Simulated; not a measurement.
K3Cu3P2:
```xyz
8
Lattice="2.8008 1.6171 6.6049 -2.8008 1.6171 6.6049 0.0000 -3.2341 6.6049" Properties=species:S:1:pos:R:3 pbc="T T T"
K      0.0000     0.0000    18.0016
K      0.0000     0.0000     1.8132
K      0.0000     0.0000     9.9074
Cu     1.4004    -0.8085     6.6049
Cu     0.0000     1.6171     6.6049
Cu    -1.4004    -0.8085     6.6049
P      0.0000     0.0000     5.0706
P      0.0000     0.0000    14.7442
```

Relaxed with PBEsol.

Problem. Give charges and volumes of the independent atoms from Bader basins, with the unnamed program at the PBEsol level (PAW).

Solution. 

```json
[
 {"atom": "K1", "Bader charge (e)": "+0.71", "Bader volume (Å³)": "20.1"},
 {"atom": "K3", "Bader charge (e)": "+0.76", "Bader volume (Å³)": "22.4"},
 {"atom": "Cu4", "Bader charge (e)": "-0.05", "Bader volume (Å³)": "18.9"},
 {"atom": "P7", "Bader charge (e)": "-1.02", "Bader volume (Å³)": "30.1"}
]
```

Space group R-3m. The workflow started from a Materials Project entry (that database holds measured and hypothetical structures alike); the Crystallography Open Database files this formula in space group No. 166, but the cells were not matched. Whether it is the stable phase at ambient conditions was not checked. The cell was relaxed with PBEsol under the symmetry of its start; whether a distortion lowers the energy is not shown. The run is not spin-polarised.

Potentials: the later of the program's two PAW sets.
